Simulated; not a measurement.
# Tb, first-principles data

Tb:
```
CELL_PARAMETERS angstrom
      1.72214     0.99428     8.33708
     -1.72214     0.99428     8.33708
      0.00000    -1.98856     8.33708
ATOMIC_POSITIONS crystal
  Tb 0.00000 0.00000 0.00000
  Tb 0.77759 0.77759 0.77759
  Tb 0.22241 0.22241 0.22241
```
The run started spin-polarised and ended ferromagnetic.

Space group R-3m (No. 166), 9R (Sm type); conventional cell a = b = 3.444 Å, c = 25.011 Å, α = β = 90.00°, γ = 120.00°.

Method: the unnamed program at the PBEsol level (PAW). Structure relaxed to zero pressure with the same functional. Other levels are named where they apply.

**Cell and energy**

- Volume per atom: 28.55 Å³
- Density: 9.24 g/cm³

**Electronic structure**

- Electronic character: metallic (no gap)
- Density of states at the Fermi level: 5.4 states/eV per atom (mean over ±0.08 eV)

**Magnetism**

- Magnetic order = ferromagnetic
- Net moment = 5.95 μB per atom

The first step of the workflow began from a Materials Project structure, measured or hypothetical; the Crystallography Open Database copy checked does not list it. It is not the phase usual at ambient conditions (space group No. 194). The cell was relaxed with PBEsol under the symmetry of its start; its stability against distortions is not shown here. Magnetic state: ferromagnetic, the only order run, not a proven ground state. Caveat: open 4f shells can settle in a state that is not the lowest. No Hubbard U is applied. Axis ratios of metals converge slowly with the k-mesh, so a and c are less sure than the volume. Scalar-relativistic: spin–orbit coupling is off unless named, which matters more the heavier the elements.

Potentials: the later of the program's two PAW sets.
